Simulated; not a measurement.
Ag in space group P6/mmm (No. 191; Ag on 2e, Ag on 2d, Ag on 3f) at seven volumes, DFT-PBEsol with PAW potentials, shape and atoms relaxed at each. One row is withheld.

```
V (Å³/atom)  P (GPa)
-----------  -------
16.029         12.91
16.557             ?
17.085          3.48
17.614          0.00
18.142         -2.85
18.671         -5.18
19.199         -7.07
```

Q: Fit the shown pressures and predict the withheld one.

A: P = (3/2)B₀(x^(7/2) − x^(5/2))[1 + (3/4)(B′ − 4)(x − 1)] with x = (V₀/V)^(2/3). Least squares on the six rows gives V₀ = 17.613 Å³/atom, B₀ = 105 GPa, B′ = 5.68. At V = 16.557, x = 1.0421 and P = 7.74 GPa. The run itself gave 7.73 GPa.

The start of the workflow was typed in or built on a structure type; neither database checked (COD, Materials Project) lists it. It is not the phase usual at ambient conditions (space group No. 225). The cell was relaxed with PBEsol under the symmetry of its start. At this level the phase is mechanically unstable. The run is not spin-polarised.

Potentials: the earlier of the program's two PAW sets. The files were generated under PBE; for other functionals the program regenerates the frozen cores, and for LDA and PBEsol the local potential too.
